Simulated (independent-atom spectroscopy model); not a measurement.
## Neutron scattering length density of Cs₂SbF₅

Material: Cs₂SbF₅, density 4.751 g/cm³ (from a DFT-relaxed cell). Calculated from tabulated bound coherent scattering lengths (real part) and cross sections, with absorption scaled as 1/v; nuclear scattering only.

Input settings:

```yaml
task: "neutron"
elements: ["Cs", "Sb", "F"]
counts: [2, 1, 5]
density: 4.751   # g/cm^3
wavelength: 1.54   # A
hydrogen: "none present"
```

Wavelength 1.54 Å.

| Quantity | Value |
| --- | --- |
| Scattering length density | 2.65 × 10⁻⁶ Å⁻² |
| Critical q | 0.0115 Å⁻¹ |
| Absorption coefficient | 0.320 cm⁻¹ |
| Incoherent coefficient | 0.00251 cm⁻¹ |
| N × coherent cross section (no crystal structure) | 0.186 cm⁻¹ |
| 1/e length, absorption and incoherent | 31.0 mm |
| X-ray scattering length density at Cu Kα (rₑNΣf₁, Henke) | 34.3 × 10⁻⁶ Å⁻² |
